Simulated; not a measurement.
Values for one crystal, relaxed and computed with DFT-HSE06 with PAW potentials; other levels are named.

- Volume per atom: 9.63 Å³
- Band gap: 4.93 eV (indirect)
- Conduction-band minimum: at Γ
- Pressure derivative B′: 4.1
- Valence-band maximum: at K
- Smallest direct gap on the standard path: 5.37 eV
- Bulk modulus (Birch–Murnaghan fit): 154 GPa

Which of these materials gives this?
(A) TeO2, fluorite
(B) MgO, P-6m2 (Mg on 1a, O on 1f)
(C) MgS, rock salt
(D) Ag2O, Pn-3m (Ag on 4c, O on 2a)

B, MgO, P-6m2 (Mg on 1a, O on 1f)

A made-up cell: these elements were put on the sites of a structure type; the Crystallography Open Database copy checked does not list it. It is not the phase usual at ambient conditions (space group No. 225). The cell was relaxed with HSE06 under the symmetry of its start; its stability against distortions is not shown here. The hybrid was solved on a coarse mesh, the path and, where they were found, the r²SCAN edge points; its band edges are the extreme levels among these.

Potentials: the later of the program's two PAW sets.
